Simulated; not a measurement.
Cs2PdCl4 in space group P4/mmm (No. 123; Cs on 2e, Pd on 1a, Cl on 4j) under volume change, r²SCAN in a plane-wave PAW code, shape and atoms relaxed at each volume.

```
V (Å³/atom)  E − E(relaxed) (meV/atom)  P (GPa)  gap on the k-mesh (eV)
-----------  -------------------------  -------  ----------------------
34.289                               …        …                       …
35.419                             5.3     0.79                    1.98
36.550                             1.3     0.37                    2.00
37.680                             0.0     0.00                    2.01
38.811                               …        …                       …
39.941                             4.2    -0.56                    2.03
41.071                             8.9    -0.77                    2.03
```

Problem. Fill in the missing entries.

Solution. 
- 34.289, E − E(relaxed) (meV/atom): 12.7
- 34.289, P (GPa): 1.31
- 34.289, gap on the k-mesh (eV): 1.97
- 38.811, E − E(relaxed) (meV/atom): 1.1
- 38.811, P (GPa): -0.31
- 38.811, gap on the k-mesh (eV): 2.02

Problem. What does a third-order Birch–Murnaghan fit give for V₀, B₀ and B′?

Solution. V₀ = 37.68 Å³/atom, B₀ = 11.1 GPa, B′ = 4.8.

Problem. How does the gap respond to pressure near equilibrium?

Solution. dE_g/d ln V ≈ 0.4 eV, so dE_g/dP = −(dE_g/d ln V)/B₀ ≈ -33 meV/GPa (for the gap sampled on this mesh).

The first step of the workflow began from a Materials Project structure, measured or hypothetical; the Crystallography Open Database files this formula in space group No. 123, but the cells were not matched. Whether it is the stable phase at ambient conditions was not checked. Symmetry was held in the r²SCAN relaxation; whether a distortion lowers the energy is not shown. No spin polarisation was allowed. Spin–orbit coupling is left out wherever it is not named.

Potentials: the later of the program's two PAW sets.
